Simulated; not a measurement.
Tb:
```xyz
2
Lattice="3.5093 0.0000 0.0000 -1.7547 3.0392 0.0000 0.0000 0.0000 5.6291" Properties=species:S:1:pos:R:3 pbc="T T T"
Tb     0.0000     2.0261     2.8145
Tb     1.7547     1.0131     0.0000
```
Starting moments (μB, in the order of the atoms Tb Tb): 6.0 -6.0.

Relaxed with PBE+D3(BJ). Special points in fractions of this cell's reciprocal vectors: Γ (0.000, 0.000, 0.000); M (0.500, 0.000, 0.000); K (0.333, 0.333, 0.000); A (0.000, 0.000, 0.500); L (0.500, 0.000, 0.500); H (0.333, 0.333, 0.500).

### Question
List the band energies nearest the Fermi level at these points for DFT-PBE+D3(BJ) with PAW potentials.

### Answer
In eV from the Fermi level; about four levels below and three above (degenerate sets whole), none deeper than 8.9 eV; points with the same levels are listed once.

| k | below | above |
|---|---|---|
| Γ ↑ | -3.67 -2.04 -0.15 -0.14 | 0.26 0.26 0.67 0.67 |
| M ↑ | -1.73 -1.26 -0.98 -0.01 | 0.06 0.27 0.39 |
| K ↑ | -0.44 -0.17 -0.08 -0.01 | 0.13 0.24 0.42 |
| A ↑ | -3.39 -2.99 -0.27 -0.15 | 0.29 0.29 0.71 0.71 |
| L ↑ | -3.62 -1.91 -1.75 -0.32 | 0.07 0.14 0.33 |
| H ↑ | -0.43 -0.42 -0.19 -0.11 | 0.13 0.55 0.61 |

Space group P6_3/mmc (hcp (Mg type)). Symmetry was held in the PBE+D3(BJ) relaxation, as lowered by the spin order. Magnetic state: antiferromagnetic, chosen from 2 collinear starts compared on coarse meshes (ties went to the first, and starts can fall back to one state), not a proven ground state. Textbook magnetic order: helical, then ferromagnetic on cooling. Caveat: open 4f shells can settle in a state that is not the lowest. Other orbital occupations within this spin state were not tried. No Hubbard U is applied, so PBE pins the partly filled minority-spin 4f states at the Fermi level; in real terbium the 4f levels lie well away from it. The pairwise dispersion correction was not fitted to metals. Point labels and valley counts follow the cell and symmetry of the run, lower than the named group. Scalar-relativistic: spin–orbit coupling is off unless named, which matters more the heavier the elements.

Potentials: the later of the program's two PAW sets.
